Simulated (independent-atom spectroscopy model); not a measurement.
**Electron backscattering and penetration of Na₂ZnSe₂**

Material: Na₂ZnSe₂, density 3.8 g/cm³ (from a DFT-relaxed cell). Monte Carlo simulation with 6000 electron tracks, free-atom Dirac elastic cross sections and the Joy-Luo stopping power; no straggling, secondaries or channelling.

Beam tilt 0° from the normal.

```
beam (keV)  backscatter coefficient  mean exit energy / beam energy  depth holding 99 % of tracks (nm)  median deposition depth (nm)  radius holding 90 % of exits (nm)
         2                     0.30                            0.68                                 68                            21                                 32
         5                     0.29                            0.68                                270                            82                                140
        15                     0.29                            0.68                               1500                           480                                840
```

Run: 0.50 s of CPU time on 1 thread of Intel(R) Xeon(R) Processor @ 2.60GHz (shared host), peak memory 0.87 GiB.
